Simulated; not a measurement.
InSb:
Space group P6₃mc (No. 186); a = b = 4.603 Å, c = 15.094 Å, α = β = 90.00°, γ = 120.00°

```tsv
atom	site	symmetry	x	y	z
In	2b	3m.	0.3333	0.6667	0.4999
Sb	2b	3m.	0.6667	0.3333	0.1877
In	2a	3m.	0.0000	0.0000	0.2503
Sb	2a	3m.	0.0000	0.0000	0.4371
```

Relaxed with PBEsol.

Decompose the optical modes at the zone centre into irreducible representations, and say which are infrared and Raman allowed.

Point group 6mm: Γ_opt = 3A1 + 4B1 + 3E1 + 4E2. Infrared: A1, E1. Raman: A1, E1, E2.

Assign frequencies (DFPT, PBEsol (plane waves, PAW)).

E2 26, E2 28, E1 30, B1 79, B1 80, A1 125, A1 155, E2 170, E1 171, E2 172, B1 173, A1 173, E1 174, B1 175 cm⁻¹.

Subscripts of B labels follow the axes of the standard setting.

Space group P6_3mc. The start of the workflow was typed in or built on a structure type; neither database checked (COD, Materials Project) lists it. It is not the phase usual at ambient conditions (space group No. 216). The cell was relaxed with PBEsol under the symmetry of its start; of distortions, only those at the zone centre were tested. As this level gives no gap, phonon frequencies hold no LO–TO term and depend on the k-mesh and smearing (Fermi–Dirac, 0.1 eV here). Scalar-relativistic: spin–orbit coupling is off unless named, which matters more the heavier the elements.

Potentials: the earlier of the program's two PAW sets. The files were generated under PBE; for other functionals the program regenerates the frozen cores, and for LDA and PBEsol the local potential too.
